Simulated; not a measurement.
Input:

Li:
```xyz
8
Lattice="-3.4336 3.4336 3.4336 3.4336 -3.4336 3.4336 3.4336 3.4336 -3.4336" Properties=species:S:1:pos:R:3 pbc="T T T"
Li     1.7164    -1.7164     1.7172
Li     0.0004     3.4340    -0.0004
Li     1.7172     1.7164    -1.7164
Li     3.4332     3.4332     3.4332
Li     1.7164     1.7164     1.7164
Li     3.4340    -0.0004     0.0004
Li    -1.7164     1.7172     1.7164
Li    -0.0004     0.0004     3.4340
```

This is the PBEsol-relaxed structure.

Task: All from PBEsol in a plane-wave PAW code, unless another level is named. Predict the bulk modulus (Birch–Murnaghan fit).

Result: 13.7 GPa.

Task: And the highest zone-centre frequency?

Result: 333 cm⁻¹.

Space group Im-3m (bcc (W type)). The cell was relaxed with PBEsol under the symmetry of its start. As this level gives no gap, phonon frequencies hold no LO–TO term and depend on the k-mesh and smearing (Fermi–Dirac, 0.1 eV here).

Potentials: the earlier of the program's two PAW sets. The files were generated under PBE; for other functionals the program regenerates the frozen cores, and for LDA and PBEsol the local potential too.
